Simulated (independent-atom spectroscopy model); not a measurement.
**Neutron scattering length density of YCo₂Ge₂**

Material: YCo₂Ge₂, density 7.526 g/cm³ (from a DFT-relaxed cell). Calculated from tabulated bound coherent scattering lengths (real part) and cross sections, with absorption scaled as 1/v; nuclear scattering only.

Wavelength 2.5 Å.

| Item | Value |
| --- | --- |
| Scattering length density | 3.75 × 10⁻⁶ Å⁻² |
| Critical q | 0.0137 Å⁻¹ |
| Absorption coefficient | 1.43 cm⁻¹ |
| Incoherent coefficient | 0.130 cm⁻¹ |
| N × coherent cross section (no crystal structure) | 0.334 cm⁻¹ |
| 1/e length, absorption and incoherent | 6.40 mm |
| X-ray scattering length density at Cu Kα (rₑNΣf₁, Henke) | 54.4 × 10⁻⁶ Å⁻² |
